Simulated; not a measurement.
Total density of states per atom from plane-wave PAW r²SCAN, in 0.25 eV bins, energy from the Fermi level:

```
E (eV) | states/eV/atom
    -6.70 |  0.00
    -6.45 |  0.02
    -6.20 |  0.05
    -5.95 |  0.06
    -5.70 |  0.08
    -5.45 |  0.10
    -5.20 |  0.12
    -4.95 |  0.15
    -4.70 |  0.20
    -4.45 | # 0.34
    -4.20 | ### 1.48
    -3.95 | ###### 2.65
    -3.70 | ##### 2.26
    -3.45 | ###### 2.82
    -3.20 | ######### 4.04
    -2.95 | ######## 3.63
    -2.70 | ##### 2.24
    -2.45 | ## 0.83
    -2.20 | ## 0.74
    -1.95 | # 0.45
    -1.70 | # 0.32
    -1.45 | # 0.37
    -1.20 | # 0.63
    -0.95 | ##### 2.44
    -0.70 | ############################## 13.9
    -0.45 | ################## 8.37
    -0.20 | ###### 2.75
     0.05 | #### 1.76
     0.30 | # 0.53
     0.55 | # 0.53
     0.80 | # 0.56
     1.05 | # 0.62
     1.30 | # 0.51
     1.55 | # 0.49
     1.80 | # 0.55
     2.05 | ## 0.71
     2.30 | ## 1.00
     2.55 | ### 1.51
     2.80 |  0.19
     3.05 | # 0.25
     3.30 | ## 0.87
     3.55 | ## 0.94
     3.80 | ## 0.73
     4.05 | # 0.59
     4.30 | ## 0.78
     4.55 | ## 0.77
     4.80 | # 0.65
```

### Question
Which compound is it?
A) In3Pd5, Pbam (Pearson symbol oP16)
B) AlNi, CsCl type
C) YbPd, CsCl type
D) Cs2P2Pd, Cmcm (Cs on 4c, Cs on 4c, P on 8g, Pd on 4a)

### Answer
C, YbPd, CsCl type. Within 0.5 eV of the Fermi level: Yb 4f 83 %, Yb 5d 10 %. Projections are on Löwdin-orthogonalised atomic valence shells; empty p or d shells of many metals are not among them.

Space group Pm-3m (CsCl type). The workflow started from an entry of the Crystallography Open Database (COD). Whether it is the stable phase at ambient conditions was not checked. The cell was relaxed with r²SCAN under the symmetry of its start; its stability against distortions is not shown here. Magnetic state: ferromagnetic, the only order run, not a proven ground state. Caveat: open 4f shells can settle in a state that is not the lowest. Other orbital occupations within this spin state were not tried. No Hubbard U is applied. Spin–orbit coupling is left out wherever it is not named.

Potentials: the later of the program's two PAW sets.
